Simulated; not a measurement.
Consider the following.

Relaxed HfS$_{2}$ (CdI2 type):

```xyz
3
Lattice="3.5475 0.0000 0.0000 -1.7737 3.0722 0.0000 0.0000 0.0000 5.5768" Properties=species:S:1:pos:R:3 pbc="T T T"
Hf     0.0000     0.0000     0.0000
S      0.0000     2.0481     1.4606
S      1.7737     1.0241     4.1163
```

In this cell atom 3 (S, nearest neighbour Hf at 2.516 Å; its periodic images, 3.5 Å or more away, move with it) is moved by s along Cartesian z, unit vector (0.000, 0.000, 1.000); all other atoms and the cell stay fixed.

Calculation: PBEsol-D3(BJ) (plane waves to 420 eV, PAW, scalar-relativistic). k mesh 9×9×5 (Γ-centred), Fermi-Dirac smearing 0.05 eV. E stands for the smeared free energy. HfS2 is run without spin polarisation. HfS2 was relaxed with its symmetry unable to fall. Spin-orbit coupling is left out, though Hf is heavy. ΔE is measured from the undisplaced structure.

The scan covers s from -0.250 to 0.250 Å in 11 points.

Question: Is the energy the same for displacements of ±0.250 Å, and if not, which side lies higher?

Answer: Not even: the positive side lies higher at ±0.250 Å. With its periodic images moving along, the atom's site symmetry in this cell is 3m..

Question: What is the force constant k = d²E/ds² of this move at s = 0?

Answer: 11.1 eV/Å².

(For displaced atoms, the force is minus the slope of the energy, and its curvature is a force constant, which sets phonon frequencies.)
